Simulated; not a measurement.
The relaxed structure here is a generated cell of Fe: the first start was made by placing the elements on the sites of a structure type, and the end was not matched to a known phase here, so it may be hypothetical. Known forms of Fe include space group No. 229.

One stationary structure of Fe. Level of theory: PBEsol (plane waves to 420 eV, PAW, scalar-relativistic).

```cif
data_Fe3
_chemical_formula_sum 'Fe3'
_space_group_name_H-M_alt 'P 1'
_space_group_IT_number 1
_cell_length_a 4.66856
_cell_length_b 4.66856
_cell_length_c 2.30446
_cell_angle_alpha 90.000
_cell_angle_beta 90.000
_cell_angle_gamma 120.000
loop_
_space_group_symop_operation_xyz
  'x, y, z'
loop_
_atom_site_label
_atom_site_type_symbol
_atom_site_fract_x
_atom_site_fract_y
_atom_site_fract_z
_atom_site_occupancy
Fe1 Fe 0.50000 0.00000 0.50000 1
Fe2 Fe 0.50000 0.50000 0.50000 1
Fe3 Fe 0.00000 0.50000 0.50000 1
```

Determine the symmetry and give the standard cell with its independent sites.

Space group P6/mmm (No. 191); a = 4.6686 Å, b = 4.6686 Å, c = 2.3045 Å, α = 90.00°, β = 90.00°, γ = 120.00°

| atom | site | symmetry | x | y | z |
|---|---|---|---|---|---|
| Fe | 3g | mmm | 0.5000 | 0.5000 | 0.5000 |

Give the shortest distances between elements (the closest pairs, up to four, under 3.6 Å).

Fe–Fe 2.30 Å.

```json
{
 "volume_per_atom": "14.50 Å³",
 "density": "6.40 g/cm³",
 "band_gap": "zero (metallic)",
 "Density of states at the Fermi level": "about 1.2 states/eV/atom (0.05 eV Fermi–Dirac broadening, 12×12×20 k-mesh)",
 "magnetic_moment": "net 2.31 μB/atom, ferromagnetic"
}
```

Spin state reached: ferromagnetic (net 2.31 μB/atom), from parallel starting moments; other spin orders were not run from this start.

The run could not lose the symmetry of its start: the end is stationary, and may be a saddle point rather than a minimum.
